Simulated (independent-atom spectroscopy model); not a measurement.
**Sm₃Os: electron backscattering and penetration**

Material: Sm₃Os, density 9.411 g/cm³ (from a DFT-relaxed cell). Monte Carlo simulation with 6000 electron tracks, free-atom Dirac elastic cross sections and the Joy-Luo stopping power; no straggling, secondaries or channelling.

Beam tilt 30° from the normal.

```
beam (keV)  backscatter coefficient  mean exit energy / beam energy  depth holding 99 % of tracks (nm)  median deposition depth (nm)  radius holding 90 % of exits (nm)
        10                     0.48                            0.76                                350                            96                                190
        30                     0.50                            0.78                               1900                           560                               1000
        50                     0.51                            0.79                               4400                          1200                               2400
```

Run: 2.5 s of CPU time on 1 thread of Intel(R) Xeon(R) Processor @ 2.60GHz (shared host), peak memory 0.87 GiB.
